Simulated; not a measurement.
In DFT-PBEsol with PAW potentials, BRh in the NiAs type structure (P6_3/mmc) relaxes to a = 3.354 Å, c = 4.090 Å. Its formation energy from the elements is -0.43 eV/atom, with no fitted shifts.

Electronic character: metallic (no gap). Gap from PBEsol with spin–orbit coupling: none (metallic).

An equation-of-state fit gives a bulk modulus of 298 GPa. The relaxed-ion elastic constants in GPa are C11 = 468, C12 = 220, C13 = 260, C33 = 331, C44 = 168. The elastic constants imply a Debye temperature near 542 K. The highest mode at Γ lies at 586 cm⁻¹.

The first step of the workflow began from a Materials Project structure, measured or hypothetical; the Crystallography Open Database copy checked does not list it. Whether it is the stable phase at ambient conditions was not checked. The cell was relaxed with PBEsol under the symmetry of its start; its stability against distortions is not shown here. The run is not spin-polarised. As this level gives no gap, shear constants depend on the k-mesh and smearing (Fermi–Dirac, 0.1 eV here). As this level gives no gap, phonon frequencies hold no LO–TO term and depend on the k-mesh and smearing (Fermi–Dirac, 0.1 eV here). The references are the lowest solids computed at this level, not always the standard phases. Scalar-relativistic: spin–orbit coupling is off unless named, which matters more the heavier the elements.

Potentials: the later of the program's two PAW sets.
